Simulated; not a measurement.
A starting guess for Sn5Se8:

```xyz
13
Lattice="7.6220 0.0000 0.0000 -3.8110 6.6008 0.0000 0.0000 0.0000 7.4570" Properties=species:S:1:pos:R:3 pbc="T T T"
Sn     0.0000     0.0000     0.0000
Se     1.9055     1.1001     1.5300
Se     3.8110     2.2003     5.9270
Sn     1.9055     3.3004     0.0000
Se     3.8110     4.4006     1.5300
Se    -1.9055     5.5007     5.9270
Sn     3.8110     0.0000     0.0000
Se     5.7165     1.1001     1.5300
Se     0.0000     2.2003     5.9270
Sn    -1.9055     3.3004     0.0000
Se     0.0000     4.4006     1.5300
Se     1.9055     5.5007     5.9270
Sn     0.0000     0.0000     3.7285
```

**Question.** What pressure and largest force component does plane-wave PAW r²SCAN find here?

**Answer.** 4.6 GPa and 1.23 eV/Å.

**Question.** Cell and atoms are relaxed under the start's symmetry. What changes?

**Answer.** The volume grows by 1.2 % and the energy changes by -58 meV/atom; space group P-3m1. Structure at the end of this first relaxation, on a coarse k-mesh:
```xyz
13
Lattice="7.8319 0.0000 0.0000 -3.9159 6.7826 0.0000 0.0000 0.0000 7.1446" Properties=species:S:1:pos:R:3 pbc="T T T"
Sn     0.0000     0.0000     0.0000
Se     1.9308     1.1147     1.6291
Se     3.9159     2.2609     5.5688
Sn     1.9580     3.3913     0.0000
Se     3.9159     4.5531     1.6291
Se    -1.9851     5.6678     5.5155
Sn     3.9159     0.0000     0.0000
Se     5.9011     1.1147     1.6291
Se     0.0000     2.2295     5.5155
Sn    -1.9580     3.3913     0.0000
Se     0.0000     4.5217     1.5758
Se     1.9851     5.6678     5.5155
Sn     0.0000     0.0000     3.5723
```

The start of the workflow was typed in or built on a structure type; neither database checked (COD, Materials Project) lists it. Its standing as an ambient phase is unchecked. Symmetry was held in the r²SCAN relaxation; whether a distortion lowers the energy is not shown. Spin–orbit coupling is left out wherever it is not named.

Potentials: the earlier of the program's two PAW sets. The files were generated under PBE; for other functionals the program regenerates the frozen cores, and for LDA and PBEsol the local potential too.
